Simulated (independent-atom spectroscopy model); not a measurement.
Calculated for a thin film: kinematic factor at the mean atomic weight, Rutherford cross section in the laboratory frame with L'Ecuyer screening, area = atoms × cross section. Energy loss, isotope splitting and nuclear resonances are left out, resolution is ideal, and atoms about as light as the ion give no peak. Conditions: 2 MeV ⁴He ions, scattering angle 120°.

Q: Which composition gives this spectrum?

| energy (keV) | relative intensity |
| --- | --- |
| 1300 | 15.1 |
| 1629 | 20.5 |
| 1846 | 100.0 |

In this model the signal per atom, relative to the largest, is 0.0504 for the peak at 1300, 0.205 for the peak at 1629, 1.00 for the peak at 1846.

A. SmSi₃Ni
B. SmSiNi₄
C. SmSi₂Ni
D. SmSi₂Ni₂

A: A. Assignments: 1300 Si, 1629 Ni, 1846 Sm. Intensity over signal per atom gives Si 15.1/0.0504 ≈ 300, Ni 20.5/0.205 ≈ 100, Sm 100.0/1.00 ≈ 100, in the ratio 3 : 1 : 1.
